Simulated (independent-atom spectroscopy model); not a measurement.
X-ray reflectivity of WS₂ / LiF / SrTiO₃

Simulated: specular X-ray reflectivity by Parratt recursion with Névot-Croce roughness and Henke factors; no beam divergence or background; θ is the grazing angle of incidence, not 2θ. Photon energy 6930.3 eV; layers from the top.

```
 layer  density (g/cm³)  thickness (nm)  roughness of its top (nm)
   WS₂             7.32            5.39                       0.12
   LiF             2.57            47.2                       0.18
SrTiO₃             5.12       substrate                       0.41
```

(θ (°), log₁₀ R): (0.070, -0.01), (0.090, -0.02), (0.110, -0.02), (0.130, -0.03), (0.150, -0.03), (0.170, -0.04), (0.190, -0.04), (0.210, -0.05), (0.230, -0.06), (0.250, -0.07), (0.270, -0.16), (0.290, -0.10), (0.310, -0.66), (0.330, -0.11), (0.350, -0.25), (0.370, -0.61), (0.390, -0.32), (0.410, -0.50), (0.430, -0.96), (0.450, -0.73), (0.470, -0.61), (0.490, -0.77), (0.510, -1.09), (0.530, -1.04), (0.550, -0.90), (0.570, -0.97), (0.590, -1.25), (0.610, -1.40), (0.630, -1.25), (0.650, -1.21), (0.670, -1.40), (0.690, -1.70), (0.710, -1.70), (0.730, -1.56), (0.750, -1.61), (0.770, -1.89), (0.790, -2.21), (0.810, -2.08), (0.830, -1.96), (0.850, -2.09), (0.870, -2.52), (0.890, -2.84), (0.910, -2.53), (0.930, -2.46), (0.950, -2.75), (0.970, -3.62), (0.990, -3.36), (1.010, -2.94), (1.030, -3.06), (1.050, -3.89), (1.070, -3.79), (1.090, -3.09), (1.110, -3.02), (1.130, -3.39), (1.150, -3.72), (1.170, -3.11), (1.190, -2.85), (1.210, -2.92), (1.230, -3.21), (1.250, -3.23)

The reflectivity stays below one half from 0.37° on. Away from its ends the grid shows 12 minima deeper than 0.02 in log₁₀ R, and log₁₀ R is -3.2 at 1.25°.
